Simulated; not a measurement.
Ga2Pt (fluorite or antifluorite type, Fm-3m), a = b = c = 5.9194 Å, α = β = γ = 90.00°; the cell used has 3 atoms.

Relaxed with PBEsol.

Task: Decompose the optical modes at the zone centre into irreducible representations, and say which are infrared and Raman allowed.

Result: Point group m-3m: Γ_opt = T1u + T2g. Infrared: T1u. Raman: T2g.

Task: Assign frequencies (DFPT, plane-wave PAW PBEsol).

Result: T1u 166, T2g 171 cm⁻¹.

The workflow started from a Materials Project entry (that database holds measured and hypothetical structures alike); the Crystallography Open Database files this formula in space group No. 225, but the cells were not matched. Whether it is the stable phase at ambient conditions was not checked. Symmetry was held in the PBEsol relaxation; of distortions, only those at the zone centre were tested. The run is not spin-polarised. As this level gives no gap, phonon frequencies hold no LO–TO term and depend on the k-mesh and smearing (Fermi–Dirac, 0.1 eV here). Scalar-relativistic: spin–orbit coupling is off unless named, which matters more the heavier the elements.

Potentials: the later of the program's two PAW sets.
